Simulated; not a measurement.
An input and the part of its output that reports the observables at the nuclei.

The start is a structure deposited in the COD.

```yaml
crystal:
  lattice:
    - [3.1942, 0.0, 0.0]
    - [0.0, 3.1942, 0.0]
    - [0.0, 0.0, 8.054]
  atoms:
    - { symbol: Ga, position: [0.5, 0.0, 0.9146] }
    - { symbol: Ga, position: [0.0, 0.5, 0.0854] }
    - { symbol: Si, position: [0.0, 0.5, 0.4152] }
    - { symbol: Si, position: [0.5, 0.0, 0.5848] }
    - { symbol: Re, position: [0.0, 0.5, 0.73063] }
    - { symbol: Re, position: [0.5, 0.0, 0.26937] }
kpoints:
  mp_grid: { grid: [10, 10, 4] }
scf:
  occupations: { method: fermi_dirac, width: 0.05 }
hamiltonian:
  xc: pbe
  pseudopotentials: { kind: paw }
output:
  forces: true
  stress: true
  populations: true
  efg:
    quadrupole_moments_barn: { Ga: 0.107, Re: 2.18 }
    contact_densities: true
  write_density: true
  write_potential: true
  elf: true
  volumetric_format: npy
relax:
  f_tol: 0.02
  max_steps: 60
```

```sh
dft run input.yaml --threads 1 --pin off --max-ram 3072MiB --backend cpu --events-out ev --progress --plain --runs-dir out
```

The run relaxes the ions first, and the block belongs to the relaxed positions.

Of the output, the block on the nuclei alone is shown; the set-up, the SCF iterations, energies, forces and stress are cut.

```
--- PAW observables at the nuclei: V_zz in 10²¹ V/m², potentials from the cell's mean, atoms counted from 1 ---
  atom   1  Ga V_zz =    -3.042364   η = 0.0000   by run symmetry: allowed   C_q = -7.8714 MHz
            electrostatic potential = -4142.637568 V   contact ρ = 187417.953030 e/Å³
  atom   2  Ga V_zz =    -3.042364   η = 0.0000   by run symmetry: allowed   C_q = -7.8714 MHz
            electrostatic potential = -4142.637568 V   contact ρ = 187417.953030 e/Å³
  atom   3  Si V_zz =    -1.584020   η = 0.0000   by run symmetry: allowed
            electrostatic potential = -1371.345760 V   contact ρ = 12809.185427 e/Å³
  atom   4  Si V_zz =    -1.584020   η = 0.0000   by run symmetry: allowed
            electrostatic potential = -1371.345760 V   contact ρ = 12809.185427 e/Å³
  atom   5  Re V_zz =   -19.111502   η = 0.0000   by run symmetry: allowed   C_q = -1007.4087 MHz
            electrostatic potential = -15134.418881 V   contact ρ = 9543380.182091 e/Å³
  atom   6  Re V_zz =   -19.111502   η = 0.0000   by run symmetry: allowed   C_q = -1007.4087 MHz
            electrostatic potential = -15134.418881 V   contact ρ = 9543380.182091 e/Å³
```

The relaxation (4 steps) took 41 s of wall time (41 s of CPU time) and 0.54 GiB at its peak, on 1 thread of Arm Neoverse V2 (aarch64; 32 cores open to the job, memory cap 3.0 GiB, no GPU), a shared host with a load of 0.4 a core.

Spin–orbit coupling is left out, which by the program's warning shifts gradients at and beside heavy atoms such as Re by some per cent, and by up to a factor of two. With a gap of 0.16 eV under a smearing of 0.05 eV the band edges are partly filled, so small gradients can hang on the smearing and the k-mesh.
